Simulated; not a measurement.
CaSi₃Ir in space group I4mm (No. 107; Ca on 2a, Si on 2a, Si on 4b, Ir on 2a) at seven volumes, DFT-PBE with PAW potentials, shape and atoms relaxed at each. One row is withheld.

```
V (Å³/atom)  P (GPa)
-----------  -------
16.011         12.54
16.538          7.67
17.066          3.53
17.594          0.00
18.122         -3.03
18.650         -5.59
19.177             ?
```

**Question.** Fit the shown pressures and predict the withheld one.

**Answer.** P = (3/2)B₀(x^(7/2) − x^(5/2))[1 + (3/4)(B′ − 4)(x − 1)] with x = (V₀/V)^(2/3). Least squares on the six rows gives V₀ = 17.593 Å³/atom, B₀ = 109 GPa, B′ = 4.29. At V = 19.177, x = 0.9441 and P = -7.81 GPa. The run itself gave -7.78 GPa.

The workflow started from a Materials Project entry (that database holds measured and hypothetical structures alike); the Crystallography Open Database copy checked does not list it. Whether it is the stable phase at ambient conditions was not checked. The cell was relaxed with PBE under the symmetry of its start; whether a distortion lowers the energy is not shown. No spin polarisation was allowed. Spin–orbit coupling is left out wherever it is not named.

Potentials: the later of the program's two PAW sets.
